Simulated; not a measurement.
A starting guess for SiGe:

```
CELL_PARAMETERS angstrom
      1.95975     1.13146     6.40051
     -1.95975     1.13146     6.40051
      0.00000    -2.26292     6.40051
ATOMIC_POSITIONS crystal
  Si 0.93750 0.93750 0.93750
  Si 0.06250 0.06250 0.06250
  Ge 0.43750 0.43750 0.43750
  Ge 0.56250 0.56250 0.56250
```

Question: What pressure and largest force component does the unnamed program at the r²SCAN level (PAW) find here?

Answer: 0.2 GPa and 0.49 eV/Å.

Question: Cell and atoms are relaxed under the start's symmetry. What changes?

Answer: The volume grows by 0.2 % and the energy changes by -6 meV/atom; space group R-3m. Structure at the end of this first relaxation, on a coarse k-mesh:
```
CELL_PARAMETERS angstrom
      1.96237     1.13297     6.39756
     -1.96237     1.13297     6.39756
      0.00000    -2.26595     6.39756
ATOMIC_POSITIONS crystal
  Si 0.93881 0.93881 0.93881
  Si 0.06119 0.06119 0.06119
  Ge 0.43596 0.43596 0.43596
  Ge 0.56404 0.56404 0.56404
```

The start of the workflow was typed in or built on a structure type; neither database checked (COD, Materials Project) lists it. Its standing as an ambient phase is unchecked. The r²SCAN relaxation kept the symmetry of its start; its stability against distortions is not shown here.

Potentials: the later of the program's two PAW sets.
